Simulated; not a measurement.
VC (rock salt, Fm-3m), LDA in a plane-wave PAW code, all energies at zero smearing, with the estimated change up to a 700 eV cutoff added, with one set of potentials and settings (totals compare only within such a set). Cell of 2 atoms (1 V, 1 C): -3104.532 eV.

```json
[
 {"element": "V", "reference phase": "Im-3m, 1 atoms in the cell", "E (eV/atom)": "-2860.4601"},
 {"element": "C", "reference phase": "Fd-3m, 2 atoms in the cell", "E (eV/atom)": "-242.9976"}
]
```

Formation energy per atom, worked out: (-3104.532 − 1×(-2860.4601) − 1×(-242.9976))/2 = -0.537 eV/atom (-52 kJ per mol of atoms), at 0 K, without zero-point energy or fitted corrections.

The LDA relaxation kept the symmetry of its start; of distortions, only those at the zone centre were tested. The run is not spin-polarised. The references are the lowest solids computed at this level, not always the standard phases.

Potentials: the later of the program's two PAW sets.
